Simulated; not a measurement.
Data:

RuW:
```cif
data_Ru2W2
_chemical_formula_sum 'W2 Ru2'
_space_group_name_H-M_alt 'P 1'
_space_group_IT_number 1
_cell_length_a 5.16613
_cell_length_b 5.16613
_cell_length_c 4.28998
_cell_angle_alpha 90.000
_cell_angle_beta 90.000
_cell_angle_gamma 149.131
loop_
_space_group_symop_operation_xyz
  'x, y, z'
loop_
_atom_site_label
_atom_site_type_symbol
_atom_site_fract_x
_atom_site_fract_y
_atom_site_fract_z
_atom_site_occupancy
W1 W 0.67193 0.32807 0.25000 1
Ru1 Ru 0.93156 0.06844 0.25000 1
W2 W 0.32807 0.67193 0.75000 1
Ru2 Ru 0.06844 0.93156 0.75000 1
```

This is the PBEsol-relaxed structure.

Task: All from the unnamed program at the PBEsol level (PAW), unless another level is named. Predict the formation energy from the elements (no fitted shifts).

Result: 0.18 eV/atom.

Task: Give the density of states at the Fermi level.

Result: 1.1 states/eV per atom (mean over ±0.08 eV).

Space group Cmcm. The start of the workflow was typed in or built on a structure type; neither database checked (COD, Materials Project) lists it. Its standing as an ambient phase is unchecked. Symmetry was held in the PBEsol relaxation; whether a distortion lowers the energy is not shown. The run is not spin-polarised. Its formation energy is positive at this level, so the cell may be metastable or incomplete. The references are the lowest solids computed at this level, not always the standard phases. Scalar-relativistic: spin–orbit coupling is off unless named, which matters more the heavier the elements.

Potentials: the earlier of the program's two PAW sets. The files were generated under PBE; for other functionals the program regenerates the frozen cores, and for LDA and PBEsol the local potential too.
